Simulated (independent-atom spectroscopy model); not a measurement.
## X-ray reflectivity of MoS₂ / Rh / Cu / IrO₂ / GaAs

Model calculation of the specular X-ray reflectivity by Parratt recursion with Névot-Croce roughness and Henke factors; no beam divergence or background; θ is the grazing angle of incidence, not 2θ. Photon energy 17479.3 eV; layers from the top.

```
layer  density (g/cm³)  thickness (nm)  roughness of its top (nm)
 MoS₂             4.56            12.3                       0.87
   Rh            11.78            50.2                        0.6
   Cu             8.36            9.68                       0.25
 IrO₂            10.06            16.7                       0.98
 GaAs             5.32       substrate                        0.6
```

```tsv
θ (°)	log₁₀ R
0.06	-0.01
0.07	-0.01
0.08	-0.01
0.09	-0.01
0.1	-0.01
0.11	-0.01
0.12	-0.02
0.13	-0.02
0.14	-0.03
0.15	-0.04
0.16	-0.06
0.17	-0.10
0.18	-0.11
0.19	-0.10
0.2	-0.09
0.21	-0.15
0.22	-0.45
0.23	-0.83
0.24	-1.14
0.25	-1.06
0.26	-1.94
0.27	-1.86
0.28	-1.96
0.29	-2.28
0.3	-2.22
0.31	-1.83
0.32	-2.36
0.33	-2.09
0.34	-1.92
0.35	-2.11
0.36	-2.28
0.37	-1.94
0.38	-2.83
0.39	-2.48
0.4	-2.67
0.41	-2.70
0.42	-4.66
0.43	-2.90
0.44	-2.81
0.45	-3.90
```

The reflectivity stays below one half from 0.22° on. Away from its ends the grid shows 8 minima deeper than 0.02 in log₁₀ R, and log₁₀ R is -3.9 at 0.45°. Above the critical angle this step would barely resolve the fastest fringes.
